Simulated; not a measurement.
A scan (energy against volume; even scaling of the relaxed cell, symmetry kept) gave these values. Level of theory: PBE (plane waves to 420 eV, PAW, scalar-relativistic).

Bulk modulus at fixed cell shape B₀ (third-order Birch-Murnaghan fit): 200 GPa
Pressure derivative B₀′ (fit): 4.5
Equilibrium volume of the fit: 10.06 Å³/atom

Problem. Of these crystals, all scanned alike, which one is it?
A) ZnSnP₂ (chalcopyrite)
B) Ga₂O₃ (corundum)
C) Ru (hcp, Mg type)

Solution. B, Ga₂O₃ (corundum). The others have, for the bulk modulus at fixed cell shape: ZnSnP2 64.7 GPa, Ru 312 GPa

All were relaxed with their symmetry unable to fall. Relaxed ZnSnP2 has the space group of a phase filed in the COD or a table of measured cells, and wasn't matched to it further. Ru is run without spin polarisation. With the shape held, the modulus is that of even scaling; a crystal free to change shape is softer.

(Under strain, the slope of the energy per volume gives the stress and its curvature an elastic modulus.)
